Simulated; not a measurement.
**YRh5: strain energy, fitted**

YRh5, P6/mmm, a = 5.152 Å, c = 4.267 Å. The structure is a COD entry; whether it is the stable form wasn't checked. The program: PBEsol, PAW, 420 eV, Γ-centred 12×12×8 mesh on 6 atoms, Gaussian smearing 0.10 eV; no spin polarisation. Series: equal strain along all axes, cell held, atoms fixed by symmetry; x is the strain in per cent. y is the free energy over the unstrained cell, V0 = 16.345 Å³/atom.

| x (%) | y (meV/atom) |
| --- | --- |
| -3.0 | ? |
| -2.0 | 40.78 |
| -1.0 | 9.81 |
| 0.0 | 0.00 |
| 1.0 | 9.09 |
| 2.0 | 35.01 |
| 3.0 | 75.89 |

**Question.** Fit y = c2 x² + c3 x³ to the other rows, turn c2 into a modulus, and predict the missing energy.

**Answer.** Least squares on the rows shown. y = 9.4834 x² − 0.35194 x³. In eV per unit strain² c2 is 94.83; the stiffness is B for this strain (E = 9/2 B V0 ε², shape held): 2 × 94.83 × 160.2 / (9 × 16.345) = 207 GPa. At x = -3.0 the fit asked for gives 94.85 meV/atom. The run gave 95.38 meV/atom, so the fit is 0.53 meV/atom too low, 0.56 % of the span of the series, against an rms of 0.06 meV/atom on the fitted rows. The row lies outside the fitted range. With a term in x⁴ added, a fit to the same known rows predicts 95.36 meV/atom, so most of the miss is curvature that the known rows already hold.

Timing: 7 of the runs behind this (PBEsol single point; inputs of 6 atoms) needed 11 to 26 s of wall time each (median 12 s), on one thread of Arm Neoverse V1 or Intel Xeon 6975P-C (Granite Rapids). Launch command: `dft run input.yaml --threads 1 --pin off --max-ram 2560MiB --backend cpu --events-out ev --progress --plain --runs-dir out`. The hosts were shared, and the program was a development build.
